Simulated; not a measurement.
Ga2Cu:
```
CELL_PARAMETERS angstrom
      2.85635     0.00000     0.00000
      0.00000     2.85635     0.00000
      0.00000     0.00000     5.85356
ATOMIC_POSITIONS crystal
  Ga 0.50000 0.50000 0.28381
  Ga 0.50000 0.50000 0.71619
  Cu 0.00000 0.00000 0.00000
```

Relaxed with PBE. Special points in fractions of this cell's reciprocal vectors: Γ (0.000, 0.000, 0.000); X (0.000, 0.500, 0.000); M (0.500, 0.500, 0.000); Z (0.000, 0.000, 0.500); R (0.000, 0.500, 0.500); A (0.500, 0.500, 0.500).

Task: List the band energies nearest the Fermi level at these points for PBE in a plane-wave PAW code.

Result: In eV from the Fermi level; about four levels below and three above (degenerate sets whole), none deeper than 8.9 eV; points with the same levels are listed once.

```csv
k,below,above
Γ,-3.29 -3.29 -3.19 -2.97,6.10 6.41 6.41
X,-2.35 -2.24 -2.15 -0.86,2.03 10.20 10.28
M,-2.63 -2.05 -2.05 -1.80,1.18 2.26 2.53 2.53
Z,-3.30 -3.30 -2.97 -1.27,0.88 7.42 7.42
R,-3.38 -3.33 -3.18 -2.04,3.50 3.76 5.99 6.00
A,-2.63 -2.25 -1.11 -1.11,0.37 0.37 0.78
```

Space group P4/mmm. The workflow started from an entry of the Crystallography Open Database (COD). Whether it is the stable phase at ambient conditions was not checked. The PBE relaxation kept the symmetry of its start; whether a distortion lowers the energy is not shown. No spin polarisation was allowed. Spin–orbit coupling is left out wherever it is not named.

Potentials: the later of the program's two PAW sets.
